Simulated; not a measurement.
Consider the following.

CdI2 (CdI2 type)

```
CELL_PARAMETERS angstrom
      4.24228     0.00000     0.00000
     -2.12114     3.67393     0.00000
      0.00000     0.00000     6.82527
ATOMIC_POSITIONS crystal
  Cd 0.00000 0.00000 0.00000
  I  0.33333 0.66667 0.25350
  I  0.66667 0.33333 0.74650
```

Scan: atom 2 (I, nearest neighbour Cd at 2.999 Å; its periodic images, 4.2 Å or more away, move with it) is displaced along Cartesian [110], direction (0.707, 0.707, 0.000) in Cartesian axes, by s. The other atoms stay.

Method: PBE-D3(BJ) (plane waves to 420 eV, PAW, scalar-relativistic). k mesh 7×7×4 (Γ-centred), Fermi-Dirac smearing 0.05 eV. The energy includes the smearing's −TS. CdI2 was relaxed with its symmetry unable to fall. Spin-orbit coupling is left out, though I is heavy. The PAW data are the program's earlier set. ΔE is measured from the undisplaced structure.

The scan covers s from -0.900 to 0.900 Å in 11 points.

Question: Is the energy the same for displacements of ±0.900 Å, and if not, which side lies higher?

Answer: Not even: the positive side lies higher at ±0.900 Å. With its periodic images moving along, the atom's site symmetry in this cell is 3m..

Question: What force acts on the atom along the line at s = -0.900 Å?

Answer: 0.799 eV/Å.

Question: What is the energy change at s = 0.900 Å?

Answer: 996 meV/cell.

Question: What is the force constant k = d²E/ds² of this move at s = 0?

Answer: 1.23 eV/Å².

(A displaced cell: forces are minus the slopes of the energy, force constants its curvatures, and phonons follow from these.)
